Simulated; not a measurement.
With the unnamed program at the HSE06 level (PAW), Ca₄Sb₂O in the tetragonal phase (I4/mmm; Ca on 4e, Ca on 4c, Sb on 4e, O on 2b) relaxes to a = 4.686 Å, c = 16.324 Å.

It is gapped at this level: 1.57 eV (indirect). The valence maximum lies at Γ and the conduction minimum at M.

The workflow started from a Materials Project entry (that database holds measured and hypothetical structures alike); the Crystallography Open Database files this formula in space group No. 139, but the cells were not matched. Its standing as an ambient phase is unchecked. The cell was relaxed with HSE06 under the symmetry of its start; its stability against distortions is not shown here. The hybrid was solved on a coarse mesh, the path and, where they were found, the r²SCAN edge points; its band edges are the extreme levels among these. Scalar-relativistic: spin–orbit coupling is off unless named, which matters more the heavier the elements.

Potentials: the later of the program's two PAW sets.
